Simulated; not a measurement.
Consider the following.

MgTl:
```yaml
crystal:
  lattice:
    - [3.69458, 0.00000, 0.00000]
    - [0.00000, 3.69458, 0.00000]
    - [0.00000, 0.00000, 3.69458]
  atoms:
    - { symbol: Mg, position: [0.00000, 0.00000, 0.00000] }
    - { symbol: Tl, position: [0.50000, 0.50000, 0.50000] }
```

This is the PBE-relaxed structure.

### Question
All from plane-wave PAW PBE, unless another level is named. Predict the density of states at the Fermi level.

### Answer
0.38 states/eV per atom (mean over ±0.08 eV).

### Question
Give the formation energy from the elements (no fitted shifts).

### Answer
-0.038 eV/atom.

### Question
Predict the gap with spin–orbit coupling.

### Answer
none (metallic).

Space group Pm-3m (CsCl type). The first step of the workflow began from a Materials Project structure, measured or hypothetical; the Crystallography Open Database files this formula in space group No. 221, but the cells were not matched. Whether it is the stable phase at ambient conditions was not checked. The PBE relaxation kept the symmetry of its start; of distortions, only those at the zone centre were tested. The references are the lowest solids computed at this level, not always the standard phases. Scalar-relativistic: spin–orbit coupling is off unless named, which matters more the heavier the elements.

Potentials: the later of the program's two PAW sets.
